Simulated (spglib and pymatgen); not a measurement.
Space group P4/nmm, origin choice 1 (No. 129); a = b = 3.876 Å, c = 6.843 Å, α = β = γ = 90.00°

```json
[
 {"atom": "Ca", "site": "2c", "symmetry": "4mm", "x": "0.5000", "y": "0.0000", "z": "0.1952"},
 {"atom": "Cl", "site": "2c", "symmetry": "4mm", "x": "0.0000", "y": "0.5000", "z": "0.3549"},
 {"atom": "F", "site": "2a", "symmetry": "-4m2", "x": "0.0000", "y": "0.0000", "z": "0.0000"}
]
```

### Question
Generate every atomic position in the conventional cell.

### Answer
6 atoms, in fractional coordinates:

| atom | x | y | z |
|---|---|---|---|
| Ca | 0.0000 | 0.5000 | 0.8048 |
| Ca | 0.5000 | 0.0000 | 0.1952 |
| Cl | 0.0000 | 0.5000 | 0.3549 |
| Cl | 0.5000 | 0.0000 | 0.6451 |
| F | 0.0000 | 0.0000 | 0.0000 |
| F | 0.5000 | 0.5000 | 0.0000 |

The structure is the DFT-relaxed one (GGA, GGA+U or r2SCAN) of Materials Project entry mp-27546. By spglib and pymatgen, symprec 0.01 Å.
